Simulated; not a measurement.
Screening note. A film clamped on a beam works by its effective transverse coefficient e₃₁,f, which adds the part that comes from the free strain along the normal.

The reference row is ZnO. c-oriented films; the sign of axis 3 is chosen so that e₃₃ is positive. Field 20 V/μm.

Where the numbers come from: e₃₁, e₃₃, C₁₃, C₃₃: PBE, relaxed-ion tensors by finite strain, axis 3 along c; ε₃₃: PBE, linear response at fixed cell. The D3 dispersion term is added in values of the rows MoS2.

Started from generated or typed cells, with no claim that the phase is known: 4H-GaN; 6H-AlN. Runs started from generated or typed cells of the structure named: ZnO. Over 15 meV/atom above the lowest phase of their formula at hand: 6H-AlN (17 meV/atom, r²SCAN). Spin–orbit coupling is left out unless named.

The figures follow from the printed values by these rules: e₃₁,f = e₃₁ − e₃₃ C₁₃/C₃₃; d₃₃,f = e₃₃/C₃₃; stress = |e₃₁,f| × field; figure = e₃₁,f²/(ε₀ε₃₃) = e₃₁,f²/(0.008854 ε₃₃) in GPa.

```tsv
crystal	e₃₁ (C/m²)	e₃₃ (C/m²)	C₁₃ (GPa)	C₃₃ (GPa)	ε₃₃ (static)	e₃₁,f (C/m²)	d₃₃,f (pm/V)	film stress (MPa)	harvesting figure (GPa)
4H-SiC	−0.05	0.14	52	531	11.0	−0.064	0.26	1.3	0.042
4H-GaN	−0.23	0.41	78	361	11.3	−0.319	1.1	6.4	1.0
MoS2 (R3m)	0.01	0.15	15	56	7.60	−0.030	2.7	0.60	0.013
6H-AlN	−0.36	0.80	81	408	9.04	−0.285	2.0	5.7	1.0
ZnO (wurtzite), reference	−0.56	1.08	92	200	11.6	−1.057	5.4	21	11
```

**Question.** Check the column «e₃₁,f (C/m²)» against the rules: one row is wrong, and what depends on it inherits the slip. Find and correct it.

**Answer.** The row of 6H-AlN shows −0.285. From its own inputs, e₃₁,f = −0.36 − 0.80 × 81/408 = −0.519 C/m². Carried on: film stress: |−0.519| × 20 = 10 MPa; harvesting figure: (−0.519)²/(0.008854 × 9.04) = 3.4 GPa. The other rows agree with the rules.

With the correction: Ranking by harvesting figure, highest first: ZnO (11 ×/÷ 1.31), 6H-AlN (3.4 ×/÷ 1.3), 4H-GaN (1.0 ×/÷ 1.31), 4H-SiC (0.042 ×/÷ 1.3), MoS2 (0.013 ×/÷ 1.73). The ×/÷ follows from allowances picked for this note (e₃₁ 12 %, e₃₃ 12 %, C₁₃ 10 %, C₃₃ 10 %, ε₃₃ 12 %, 12 % for the model), carried to first order in the logarithm and added in quadrature; ≈ joins neighbours closer than their two factors, as logarithms, added in quadrature. 0 of the 4 others clearly beat the reference on this figure.

Single-domain 0 K values; domain walls add much in ferroelectric films. Where several phases of a formula are at hand, those over 0.1 eV/atom above the lowest were not drawn (by r²SCAN where it compared them, else by the largest value; a layered or molecular lowest phase counts only with a dispersion term); other phases could lie lower still. The rows are a sample and no shortlist: familiar crystals first, some related and some not, whatever their agreement with measurement; tables with many equal figures were not kept. Limits of the draw: polar uniaxial crystals, |e₃₃| over 0.1 C/m², ε₃₃ under 300; no unfamiliar magnets, and cubic perovskites only if shown or known to be stable. As a rule kept out of such tables: 4f compounds, open-shell compounds run without a Hubbard term, cells found unstable in the tests at hand, cells close to a higher symmetry, and runs set to a pressure or over 12 % in volume from the crystal's fullest run.
